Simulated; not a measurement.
Computed with DFT PBE, scalar-relativistic, plane waves, PAW. Settings: cutoff 420 eV, Γ-centred meshes spaced at most about 0.3 Å⁻¹, and about 0.25 Å⁻¹ or finer for metals (2π included), Gaussian smearing. No spin polarisation.

All energies are static (0 K, no zero-point motion).

Two relaxed structures of ZrF5:

1.

```xyz
6
Lattice="-3.5552 3.5552 2.0972 3.5552 -3.5552 2.0972 3.5552 3.5552 -2.0972" Properties=species:S:1:pos:R:3 pbc="T T T"
Zr    0.0000    0.0000    0.0000
F     2.7243    1.7341    2.0972
F     5.2893    0.8309    0.0000
F    -1.7341    2.7243    2.0972
F     0.8309    1.8211    0.0000
F     0.0000    0.0000    2.0972
```

2.

```xyz
12
Lattice="5.9533 0.0000 0.0000 0.0000 5.9533 0.0000 0.0000 0.0000 8.8887" Properties=species:S:1:pos:R:3 pbc="T T T"
Zr    2.9767    0.0000    0.0000
Zr    0.0000    2.9767    0.0000
F     0.0000    0.0000    5.1503
F     0.0000    0.0000    3.7385
F     2.9767    0.0000    1.9228
F     2.9767    0.0000    6.9659
F     0.0000    2.9767    1.9228
F     0.0000    2.9767    6.9659
F     4.4663    4.4663    0.0000
F     4.4663    1.4870    0.0000
F     1.4870    1.4870    0.0000
F     1.4870    4.4663    0.0000
```

**Question.** Which form is favoured at zero pressure, and by what margin per atom?

**Answer.** Cell 2 is lower, by 148 meV/atom. Cell 1 has space group I4/m (No. 87), 17.7 Å³/atom and no gap on its mesh; cell 2 has space group P4/mmm (No. 123), 26.3 Å³/atom and a gap of 3.54 eV. Counting F atoms around Zr (those within 1.25 times the shortest such distance or 1.15 times the sum of covalent radii, 1.27 where that leaves under three; a plus sign parts nearer from farther groups), cell 1 has Zr 6 and cell 2 has Zr 2+4. Cell 2 holds F–F pairs (shortest 1.41 Å); in cell 1 the shortest F–F distance is 2.83 Å. Both come from invented guesses.

Weakly bound directions are ill-defined at this level, which has no dispersion term (I4/m, P4/mmm), and this can change margins and order among such cells. Kohn–Sham gaps at this level usually fall short of measured ones. In I4/m an odd number of electrons in the primitive cell allows no gap without spin; a larger cell or a magnetic state could open one. A magnetic state wasn't ruled out in cells without spin, among them I4/m. Cells relaxed within their symmetry can be saddle points.
